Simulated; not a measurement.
Zn4Te3S:
```cif
data_STe3Zn4
_chemical_formula_sum 'Zn4 S1 Te3'
_space_group_name_H-M_alt 'P-4m2'
_space_group_IT_number 115
_space_group_name_Hall 'P -4 -2'
_cell_length_a 4.17778
_cell_length_b 4.17778
_cell_length_c 11.70709
_cell_angle_alpha 90.000
_cell_angle_beta 90.000
_cell_angle_gamma 90.000
loop_
_atom_site_label
_atom_site_type_symbol
_atom_site_symmetry_multiplicity
_atom_site_Wyckoff_symbol
_atom_site_fract_x
_atom_site_fract_y
_atom_site_fract_z
_atom_site_occupancy
Zn1 Zn 2 g 0.00000 0.50000 0.10147 1
S1 S 1 a 0.00000 0.00000 0.00000 1
Te1 Te 2 f 0.50000 0.50000 0.23433 1
Zn2 Zn 2 g 0.50000 0.00000 0.36681 1
Te2 Te 1 d 0.00000 0.00000 0.50000 1
```

Relaxed with PBEsol.

Q: Decompose the optical modes at the zone centre into irreducible representations, and say which are infrared and Raman allowed.

A: Point group -42m: Γ_opt = 3A1 + 4B2 + 7E. Infrared: B2, E. Raman: A1, B2, E.

Q: Assign frequencies (DFPT, DFT-PBEsol with PAW potentials; without the LO–TO term).

A: E 48, E 48, E 68, A1 93, B2 107, B2 165, E 182, A1 184, E 185, E 189, B2 195, A1 205, E 244, B2 264 cm⁻¹.

Subscripts of B labels follow the axes of the standard setting.

The start of the workflow was typed in or built on a structure type; neither database checked (COD, Materials Project) lists it. Whether it is the stable phase at ambient conditions was not checked. Symmetry was held in the PBEsol relaxation; its stability against distortions is not shown here. Spin–orbit coupling is left out wherever it is not named.

Potentials: the earlier of the program's two PAW sets. The files were generated under PBE; for other functionals the program regenerates the frozen cores, and for LDA and PBEsol the local potential too.
